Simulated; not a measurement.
The current through a thin insulator falls as exp(−2kd), with k the slowest decay constant of states in the gap.

The yardstick is sapphire. The Fermi level is put at mid-gap. Of the planes computed for each crystal, the one with the slowest decay is listed. Wanted: the thickness for 6 decades of attenuation, and how many decades a 1.0 nm film gains over the reference.

Computed with a plane-wave PAW program, with an older set of its potentials. plane, in the cell as filed, gap, decay constant k, slowest state: r²SCAN, complex band structure, on cells taken as filed or relaxed beforehand.

Whether these are the forms stable at ambient conditions was not checked: GeF2 (P2₁2₁2₁, oP12); CdPdF6 (R-3, hR8); LaBr3 (P6₃/m, hP8); SnN2H8Cl6 (Fm-3m, cF68); LaCN2Cl (P2₁/m, mP10). Cells under pressure at the level used (negative: too large): GeF2 (P2₁2₁2₁, oP12) −3 GPa, sapphire −7 GPa. Spin–orbit coupling is left out unless named; no shift is given for GeF2 (P2₁2₁2₁, oP12), CdPdF6 (R-3, hR8), LaBr3 (P6₃/m, hP8), SnN2H8Cl6 (Fm-3m, cF68), LaCN2Cl (P2₁/m, mP10).

Working rules: decades per nm = 2k × 10 Å/ln 10 = 8.686 k; thickness = 6/(decades per nm); extra decades of a 1.0 nm film = 1.0 × (row − reference).

| crystal | plane, in the cell as filed | gap on the mesh (eV) | k at mid-gap (1/Å) | planes computed | slowest state | decades per nm | thickness (nm) | decades beyond the reference |
|---|---|---|---|---|---|---|---|---|
| GeF2 (P2₁2₁2₁, oP12) | (001) | 4.52 | 0.598 | 1 | off Γ | … | … | … |
| CdPdF6 (R-3, hR8) | (101) | 2.37 | 0.501 | 2 | off Γ | 4.352 | 1.38 | 0.9 |
| sapphire (α-Al2O3), reference | (100) | 6.76 | 0.394 | 1 | at Γ | 3.422 | 1.75 | 0.0 |
| LaBr3 (P6₃/m, hP8) | (100) | 3.55 | 0.346 | 1 | at Γ | … | … | … |
| SnN2H8Cl6 (Fm-3m, cF68) | (111) | 2.93 | 0.315 | 1 | at Γ | … | … | … |
| LaCN2Cl (P2₁/m, mP10) | (100) | 3.66 | 0.323 | 3 | off Γ | 2.806 | 2.14 | −0.6 |

Question: Complete the blanks.

Answer: 
- SnN2H8Cl6 (Fm-3m, cF68): decades per nm: 8.686 × 0.315 = 2.736; thickness: 6/2.736 = 2.19 nm; decades beyond the reference: 1.0 × (2.736 − 3.422) = −0.7.
- GeF2 (P2₁2₁2₁, oP12): decades per nm: 8.686 × 0.598 = 5.194; thickness: 6/5.194 = 1.16 nm; decades beyond the reference: 1.0 × (5.194 − 3.422) = 1.8.
- LaBr3 (P6₃/m, hP8): decades per nm: 8.686 × 0.346 = 3.005; thickness: 6/3.005 = 2.00 nm; decades beyond the reference: 1.0 × (3.005 − 3.422) = −0.4.

By decades per nm (highest first): GeF2 (P2₁2₁2₁, oP12) (5.194 ± 0.31), CdPdF6 (R-3, hR8) (4.352 ± 0.26), sapphire (3.422 ± 0.21), LaBr3 (P6₃/m, hP8) (3.005 ± 0.18) ≈ LaCN2Cl (P2₁/m, mP10) (2.806 ± 0.17) ≈ SnN2H8Cl6 (Fm-3m, cF68) (2.736 ± 0.16). The ± follows from allowances picked for this note (decay constant k 6 %), carried to first order and added in quadrature; ≈ joins neighbours closer than their two ± added in quadrature. On this figure 2 of 5 candidates do clearly better than the reference.

The gaps are the functional's own, as a rule smaller than measured ones, and k shrinks with them; planes not computed could decay more slowly; interface matching and symmetry filtering by the electrodes are not included. Where several phases of a formula are at hand, those over 0.1 eV/atom above the lowest were not drawn (by r²SCAN where it compared them, else by the largest value; a layered or molecular lowest phase counts only with a dispersion term); other phases could lie lower still. Crystals of Pb, Bi, Tl or Hg, those whose gap spin–orbit coupling moves by over 0.3 eV, and those of Te, I or Sb with no such test at hand were not drawn. The rows are a sample and no shortlist: familiar crystals first, some related and some not, whatever their agreement with measurement; tables with many equal figures were not kept. Limits of the draw: gap over 1 eV, no layered crystals, primitive or conventional cells alone; no unfamiliar magnets, and cubic perovskites only if shown or known to be stable. As a rule kept out of such tables: 4f compounds, open-shell compounds run without a Hubbard term, cells found unstable in the tests at hand, cells close to a higher symmetry, and runs set to a pressure or over 12 % in volume from the crystal's fullest run.
